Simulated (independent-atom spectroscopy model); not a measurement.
X-ray reflectivity of Au / TiN / CdTe / InP

Model calculation of the specular X-ray reflectivity by Parratt recursion with Névot-Croce roughness and Henke factors; no beam divergence or background; θ is the grazing angle of incidence, not 2θ. Photon energy 6930.3 eV; layers from the top.

```tsv
layer	density (g/cm³)	thickness (nm)	roughness of its top (nm)
Au	17.03	2.89	0.3
TiN	4.57	41.9	0.51
CdTe	5.83	37.3	0.17
InP	4.81	substrate	0.74
```

(θ (°), log₁₀ R): (0.060, -0.01), (0.070, -0.02), (0.080, -0.02), (0.090, -0.02), (0.100, -0.02), (0.110, -0.02), (0.120, -0.03), (0.130, -0.03), (0.140, -0.03), (0.150, -0.03), (0.160, -0.04), (0.170, -0.04), (0.180, -0.04), (0.190, -0.05), (0.200, -0.05), (0.210, -0.05), (0.220, -0.06), (0.230, -0.06), (0.240, -0.06), (0.250, -0.07), (0.260, -0.07), (0.270, -0.08), (0.280, -0.08), (0.290, -0.09), (0.300, -0.09), (0.310, -0.10), (0.320, -0.11), (0.330, -0.13), (0.340, -0.15), (0.350, -0.18), (0.360, -0.22), (0.370, -0.24), (0.380, -0.28), (0.390, -0.33), (0.400, -0.35), (0.410, -0.36), (0.420, -0.38), (0.430, -0.41), (0.440, -0.44), (0.450, -0.48), (0.460, -0.50), (0.470, -0.51), (0.480, -0.52), (0.490, -0.53), (0.500, -0.55), (0.510, -0.58), (0.520, -0.62), (0.530, -0.64), (0.540, -0.66), (0.550, -0.67), (0.560, -0.69), (0.570, -0.70), (0.580, -0.71), (0.590, -0.73), (0.600, -0.76), (0.610, -0.79), (0.620, -0.82), (0.630, -0.84), (0.640, -0.84), (0.650, -0.86)

The reflectivity stays below one half from 0.39° on. Away from its ends the grid shows no minima deeper than 0.02 in log₁₀ R, and log₁₀ R is -0.9 at 0.65°.
